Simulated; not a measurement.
YN:
```
YN
1.0
    0.00000     2.45303     2.45303
    2.45303     0.00000     2.45303
    2.45303     2.45303     0.00000
Y N
1 1
Cartesian
  2.45303   2.45303   2.45303
  0.00000   0.00000   0.00000
```

Cartesian axes are those of the cell as given.

Give the high-frequency dielectric tensor and the Born effective charge tensors of the independent atoms from DFPT, PBE in a plane-wave PAW code.


ε∞:
```
12.7  0.00  0.00
0.00  12.7  0.00
0.00  0.00  12.7
```
Z* of atom 1 (Y), rows: field, columns: displacement, in e:
```
4.55  0.00  0.00
0.00  4.55  0.00
0.00  0.00  4.55
```
Z* of atom 2 (N), rows: field, columns: displacement, in e:
```
-4.55   0.00   0.00
 0.00  -4.55   0.00
 0.00   0.00  -4.55
```

Static charges for comparison (Bader): Y1 +1.89, N2 -1.89 e. Born charges measure polarisation by displacement and can exceed these by far.

Space group Fm-3m (rock salt). The PBE relaxation kept the symmetry of its start; phonons on a q-mesh show no instability. No spin polarisation was allowed. Scalar-relativistic: spin–orbit coupling is off unless named, which matters more the heavier the elements.

Potentials: the later of the program's two PAW sets.
